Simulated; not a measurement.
**RaS in the CsCl-type structure, explained**

Level of theory: DFT, r²SCAN, scalar-relativistic, no spin polarisation; plane waves to 600 eV with PAW datasets, 6×6×6 k-mesh, Gaussian smearing of 0.05 eV. The datasets are the program's generated set soft_2.

This is a trial structure: the heavier alkaline earths' oxides and chalcogenides take the rock-salt structure.

The relaxed structure (symmetry read at 0.01 Å). Symmetry: Pm-3m, No. 221, cubic system. Conventional cell: a = 3.941 Å, b = 3.941 Å, c = 3.941 Å, α = 90.00°, β = 90.00°, γ = 90.00°. Around Ra (site symmetry m-3m) lie 8 S at 3.41 Å. S (site symmetry m-3m) is surrounded by 8 Ra at 3.41 Å. (Neighbours are counted to 15 % beyond the shortest distance.)

Results at this level of theory:

- Volume: 30.60 Å³/atom
- Band gap: 2.32 eV
- Smallest direct gap: 2.32 eV
- Bader charges: Ra 1.48; S -1.48 e
- Formation energy from the elements (0 K, uncorrected): -2.11 eV/atom
- Bulk modulus (Birch–Murnaghan): 46 GPa
- Pressure derivative B0′: 4.4
- Shear modulus (Hill): 24 GPa
- Young's modulus: 62 GPa
- Poisson's ratio: 0.28
- Elastically stable: yes

Question: Should it be a metal or an insulator?

Answer: Formal charges Ra²⁺, S²⁻ balance and leave closed shells on every ion, so a band insulator is expected, and the gap is 2.32 eV.

Question: What fixes the bond lengths?

Answer: Shannon's ionic radii give a check on the bond lengths: Ra²⁺ with 8 neighbours 1.48 Å + S²⁻ 1.84 Å (six-fold value) = 3.32 Å against a computed mean of 3.41 Å. Sums and bonds agree within 3 %, so ion sizes set the bond lengths.

Bader charges against formal ones: Ra +1.48 (+2), S −1.48 (−2). The cations give up 74 % of the formal charge; Bader charges stay under formal ones because the anions' density reaches into the cations' basins.

Question: How stiff is it, in energy terms?

Answer: B0·V0 = 45.8 GPa × 30.59 Å³ = 8.75 eV/atom sets the scale: near the minimum ΔE ≈ ½ B0 V0 x², with x = V/V0 − 1, and a pressure of 0.5 GPa squeezes the volume by about 1 %. At the ends of the curve: x = −4.0 % predicts 6.9 meV/atom and the run gives 7.4; x = +7.0 % predicts 21.6 meV/atom and the run gives 19.2. The curve is steeper than the parabola on the compressed side and flatter on the expanded side: the bulk modulus rises with pressure.

Question: Which Debye temperature follows from the elastic moduli?

Answer: K = 46 GPa and G = 24 GPa (Hill). With a density of 7.003 g/cm³ (mean mass 129.0 u, 30.60 Å³/atom), K = 45.8 and G = 24.23 GPa from the unrounded constants, v_l = √((K + 4G/3)/ρ) = 3340 m/s and v_t = √(G/ρ) = 1860 m/s. The mean [(1/v_l³ + 2/v_t³)/3]^(−1/3) is 2070 m/s, and θ_D = (ħ/k_B)(6π²/V)^(1/3) v_m ≈ 200 K, with V the volume an atom.

Kohn–Sham gaps of semilocal functionals lie under measured ones, often by a third or more. No spin–orbit coupling, a notable omission for heavy elements.

Wall times with 2 atoms in the input, where recorded: r2SCAN single point (6 runs), 12 to 34 s each; r2SCAN elastic-constant run, 2.1 min. They ran on 2 threads (processor not recorded). This isn't a like-for-like benchmark. The program was a development build.
